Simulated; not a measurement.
In2Se3 and its competing phases

The calculation used DFT PBE, scalar-relativistic, plane waves, PAW. Settings: cutoff 420 eV, Γ-centred meshes spaced at most about 0.3 Å⁻¹, and about 0.25 Å⁻¹ or finer for metals (2π included), Gaussian smearing. No spin polarisation.

Formation energies are uncorrected and refer to the elements' standard structures at the same level.

All energies are static (0 K, no zero-point motion). The reference form of Se is held partly by dispersion forces, which this level lacks.

The competitors are the elements and 5 reference phases of this chemical system (from databases or known types: In2Se3, In3Se, In6Se7, InSe, InSe2), relaxed at the same level; some compounds that the Crystallography Open Database lists (In9Se14) aren't among them, so the margin is a lower bound.

The candidate was reached from: random cell.

```
CELL_PARAMETERS angstrom
2.77132 -5.49597 0.00000
2.77132 5.49597 0.00000
0.00000 0.00000 6.01799
ATOMIC_POSITIONS crystal
In 0.00000 0.00000 0.00000
In 0.00000 0.00000 0.50000
Se 0.50000 0.50000 0.50000
Se 0.25042 0.74958 0.50000
Se 0.74958 0.25042 0.50000
```

**Question.** Is it stable, and against what?

**Answer.** Not the lowest form: another structure of the same formula lies lower. Its formation energy is 0.082 eV/atom. The lowest competing phase at this composition is this:

```tsv
phase	space group	source	share of atoms	ΔE_f (eV/atom)
In2Se3	P6_1 (No. 169)	Materials Project	1.0000	-0.531
```

The candidate lies 0.61 eV/atom above this phase. Its margin to the true hull is at least that. The candidate matches no cell in the subsets of the Crystallography Open Database and the Materials Project at hand. The margin is far too high for a likely synthesis.
